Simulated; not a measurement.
AlN (rock salt, Fm-3m) at seven volumes, PBEsol (plane waves, PAW), scaled uniformly. One row is withheld.

| V (Å³/atom) | P (GPa) | gap on the k-mesh (eV) |
|---|---|---|
| 7.526 | 29.80 | 4.95 |
| 7.774 | ? | ? |
| 8.022 | 8.49 | 4.85 |
| 8.270 | 0.00 | 4.55 |
| 8.518 | -7.32 | 4.27 |
| 8.766 | -13.63 | 4.01 |
| 9.014 | -19.05 | 3.76 |

Problem. Fit the shown pressures and predict the withheld one.

Solution. P = (3/2)B₀(x^(7/2) − x^(5/2))[1 + (3/4)(B′ − 4)(x − 1)] with x = (V₀/V)^(2/3). Least squares on the six rows gives V₀ = 8.270 Å³/atom, B₀ = 262 GPa, B′ = 3.96. At V = 7.774, x = 1.0421 and P = 18.32 GPa. The run itself gave 18.35 GPa.

Problem. Do the same for the gap.

Solution. A parabola in y = ln(V/V₀) gives E_g = 4.57 + (-7.2)y + (-31)y² eV; at y = -0.0618 that is 4.90 eV. The run gave 5.02 eV, so one smooth curve does not hold; the edges may move to other bands or points.

This is a known high-pressure phase of the composition, relaxed here at zero pressure, without thermal motion. The PBEsol relaxation started from a different, orthorhombic structure and ended in rock salt, with a volume change of -16 %. At the relaxed volume, phonons on a q-mesh show no instability.

Potentials: the earlier of the program's two PAW sets. The files were generated under PBE; for other functionals the program regenerates the frozen cores, and for LDA and PBEsol the local potential too.
